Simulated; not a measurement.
Geometry optimisation: input, command and trajectory.

```yaml
crystal:
  lattice:
    - [1.438095373, 0.8302847507, 6.6663015357]
    - [-1.438095373, 0.8302847507, 6.6663015357]
    - [0.0, -1.6605695014, 6.6663015357]
  atoms:
    - { symbol: Ru, position: [0.4, 0.4, 0.4] }
    - { symbol: Ru, position: [0.6, 0.6, 0.6] }
    - { symbol: "N", position: [0.0, 0.0, 0.0] }
    - { symbol: "N", position: [0.2095, 0.2095, 0.2095] }
    - { symbol: "N", position: [0.7905, 0.7905, 0.7905] }
basis:
  ecutwfc: 420
kpoints:
  mp_grid: { grid: [6, 6, 6] }
hamiltonian:
  xc: pbe
scf:
  occupations: { method: gaussian, width: 0.1 }
  lower_state_search: "off"
output:
  forces: true
  stress: true
  eigenvalues: true
relax:
  adjacent_minimum: "off"
  f_tol: 0.04
  max_steps: 70
  cell: { stress_tol: 0.4 }
```

```bash
dft run input.yaml --threads 1 --pin off --max-ram 2560MiB --backend cpu --events-out ev --progress --plain --runs-dir out
```

Theory: DFT PBE, scalar-relativistic, plane waves, PAW.

Of 16 frames 10 are shown, positions in Å and forces in eV/Å; the SCF threshold varies from step to step. Steps run on the plane waves of an earlier cell, with a Pulay correction in the pressure. The basis is chosen afresh for the last frame, the zero of the energies, and at times for earlier ones too; energy and pressure step there, also at an unchanged geometry. Here that happened at steps 10 (-18 meV/atom, 2.1 GPa), 13 (-3 meV/atom, 0.1 GPa); the frames before carry an error of that size. The end is built of layers, and without a dispersion correction their distances are poorly fixed.

```xyz
5
Lattice="1.4381 0.8303 6.6663 -1.4381 0.8303 6.6663 0.0000 -1.6606 6.6663" Properties=species:S:1:pos:R:3:forces:R:3 pbc="T T T" step=1 free_energy_over_end_meV_per_atom=338.89 pressure_GPa=8.95
Ru    0.0000    0.0000    7.9996    0.0000    0.0000    2.3601
Ru    0.0000    0.0000   11.9993    0.0000    0.0000   -2.3601
N     0.0000    0.0000    0.0000    0.0000    0.0000    0.0000
N     0.0000    0.0000    4.1898    0.0000    0.0000    1.6774
N     0.0000    0.0000   15.8091    0.0000    0.0000   -1.6774
5
Lattice="1.4382 0.8303 7.3149 -1.4382 0.8303 7.3149 0.0000 -1.6607 7.3149" Properties=species:S:1:pos:R:3:forces:R:3 pbc="T T T" step=3 free_energy_over_end_meV_per_atom=173.46 pressure_GPa=9.38
Ru    0.0000    0.0000    8.8759    0.0000    0.0000   -0.5584
Ru    0.0000    0.0000   13.0688    0.0000    0.0000    0.5584
N     0.0000    0.0000    0.0000    0.0000    0.0000    0.0000
N     0.0000    0.0000    4.8273    0.0000    0.0000    0.3420
N     0.0000    0.0000   17.1175    0.0000    0.0000   -0.3420
5
Lattice="1.4788 0.8538 7.4094 -1.4788 0.8538 7.4094 0.0000 -1.7075 7.4094" Properties=species:S:1:pos:R:3:forces:R:3 pbc="T T T" step=4 free_energy_over_end_meV_per_atom=90.58 pressure_GPa=6.76
Ru    0.0000    0.0000    8.9511    0.0000    0.0000   -0.3663
Ru    0.0000    0.0000   13.2772    0.0000    0.0000    0.3663
N     0.0000    0.0000    0.0000    0.0000    0.0000    0.0000
N     0.0000    0.0000    5.0820    0.0000    0.0000    0.3735
N     0.0000    0.0000   17.1463    0.0000    0.0000   -0.3735
5
Lattice="1.5432 0.8910 7.1236 -1.5432 0.8910 7.1236 0.0000 -1.7820 7.1236" Properties=species:S:1:pos:R:3:forces:R:3 pbc="T T T" step=6 free_energy_over_end_meV_per_atom=47.83 pressure_GPa=-7.01
Ru    0.0000    0.0000    8.5319    0.0000    0.0000    1.3499
Ru    0.0000    0.0000   12.8390    0.0000    0.0000   -1.3499
N     0.0000    0.0000    0.0000    0.0000    0.0000    0.0000
N     0.0000    0.0000    4.9772    0.0000    0.0000    1.1800
N     0.0000    0.0000   16.3937    0.0000    0.0000   -1.1800
5
Lattice="1.5335 0.8854 7.1523 -1.5335 0.8854 7.1523 0.0000 -1.7708 7.1523" Properties=species:S:1:pos:R:3:forces:R:3 pbc="T T T" step=8 free_energy_over_end_meV_per_atom=23.93 pressure_GPa=0.27
Ru    0.0000    0.0000    8.5949    0.0000    0.0000    0.0415
Ru    0.0000    0.0000   12.8621    0.0000    0.0000   -0.0415
N     0.0000    0.0000    0.0000    0.0000    0.0000    0.0000
N     0.0000    0.0000    5.0439    0.0000    0.0000   -0.0213
N     0.0000    0.0000   16.4132    0.0000    0.0000    0.0213
5
Lattice="1.5335 0.8854 7.1403 -1.5335 0.8854 7.1403 0.0000 -1.7708 7.1403" Properties=species:S:1:pos:R:3:forces:R:3 pbc="T T T" step=9 free_energy_over_end_meV_per_atom=23.78 pressure_GPa=-0.01
Ru    0.0000    0.0000    8.5870    0.0000    0.0000    0.0113
Ru    0.0000    0.0000   12.8340    0.0000    0.0000   -0.0113
N     0.0000    0.0000    0.0000    0.0000    0.0000    0.0000
N     0.0000    0.0000    5.0267    0.0000    0.0000    0.0081
N     0.0000    0.0000   16.3942    0.0000    0.0000   -0.0081
5
Lattice="1.5356 0.8866 7.3657 -1.5356 0.8866 7.3657 0.0000 -1.7732 7.3657" Properties=species:S:1:pos:R:3:forces:R:3 pbc="T T T" step=11 free_energy_over_end_meV_per_atom=3.54 pressure_GPa=0.57
Ru    0.0000    0.0000    8.8190    0.0000    0.0000   -0.0338
Ru    0.0000    0.0000   13.2782    0.0000    0.0000    0.0338
N     0.0000    0.0000    0.0000    0.0000    0.0000    0.0000
N     0.0000    0.0000    5.2452    0.0000    0.0000    0.0141
N     0.0000    0.0000   16.8520    0.0000    0.0000   -0.0141
5
Lattice="1.5373 0.8876 7.4964 -1.5373 0.8876 7.4964 0.0000 -1.7751 7.4964" Properties=species:S:1:pos:R:3:forces:R:3 pbc="T T T" step=13 free_energy_over_end_meV_per_atom=0.90 pressure_GPa=0.21
Ru    0.0000    0.0000    8.9456    0.0000    0.0000    0.0071
Ru    0.0000    0.0000   13.5435    0.0000    0.0000   -0.0071
N     0.0000    0.0000    0.0000    0.0000    0.0000    0.0000
N     0.0000    0.0000    5.3809    0.0000    0.0000    0.0043
N     0.0000    0.0000   17.1082    0.0000    0.0000   -0.0043
5
Lattice="1.5369 0.8873 7.5971 -1.5369 0.8873 7.5971 0.0000 -1.7747 7.5971" Properties=species:S:1:pos:R:3:forces:R:3 pbc="T T T" step=14 free_energy_over_end_meV_per_atom=0.90 pressure_GPa=0.03
Ru    0.0000    0.0000    9.0487    0.0000    0.0000    0.0086
Ru    0.0000    0.0000   13.7427    0.0000    0.0000   -0.0086
N     0.0000    0.0000    0.0000    0.0000    0.0000    0.0000
N     0.0000    0.0000    5.4772    0.0000    0.0000    0.0240
N     0.0000    0.0000   17.3141    0.0000    0.0000   -0.0240
5
Lattice="1.5370 0.8874 7.7448 -1.5370 0.8874 7.7448 0.0000 -1.7748 7.7448" Properties=species:S:1:pos:R:3:forces:R:3 pbc="T T T" step=16 free_energy_over_end_meV_per_atom=0.00 pressure_GPa=0.08
Ru    0.0000    0.0000    9.1953    0.0000    0.0000    0.0070
Ru    0.0000    0.0000   14.0390    0.0000    0.0000   -0.0070
N     0.0000    0.0000    0.0000    0.0000    0.0000    0.0000
N     0.0000    0.0000    5.6267    0.0000    0.0000   -0.0001
N     0.0000    0.0000   17.6076    0.0000    0.0000    0.0001
```

The start puts this composition into another compound's structure type, which needn't suit it. The cell swells from 9.6 to 12.7 Å³ an atom, so the end can be far from any stable crystal. At the end the space group is R-3m (tolerance 0.05 Å).

It took 2.5 min on 1 thread of Intel(R) Xeon(R) Processor @ 2.50GHz (Skylake/Cascade Lake), with other jobs on the host, peak memory 0.38 GiB.

The k mesh is coarse. Spin polarisation was left out, and a magnetic state may lie lower.